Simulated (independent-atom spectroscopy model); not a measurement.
**Electron backscattering and penetration of KLuC₂O₆**

Material: KLuC₂O₆, density 4.348 g/cm³ (from a DFT-relaxed cell). Simulated by single-scattering Monte Carlo in a thick homogeneous target (6000 tracks per energy, so values carry statistical noise): Dirac partial-wave elastic cross sections of free atoms and continuous slowing down by the Joy-Luo formula, without straggling or secondary electrons. Tracks are followed down to 3 % of the beam energy or 100 eV, whichever is larger.

Beam tilt 0° from the normal.

| beam (keV) | backscatter coefficient | mean exit energy / beam energy | depth holding 99 % of tracks (nm) | median deposition depth (nm) | radius holding 90 % of exits (nm) |
| --- | --- | --- | --- | --- | --- |
| 3 | 0.27 | 0.67 | 110 | 35 | 51 |
| 5 | 0.29 | 0.70 | 230 | 75 | 110 |
| 20 | 0.31 | 0.70 | 2100 | 660 | 1100 |

Run: 0.55 s of CPU time on 1 thread of Intel(R) Xeon(R) Processor @ 2.60GHz (shared host), peak memory 0.87 GiB.
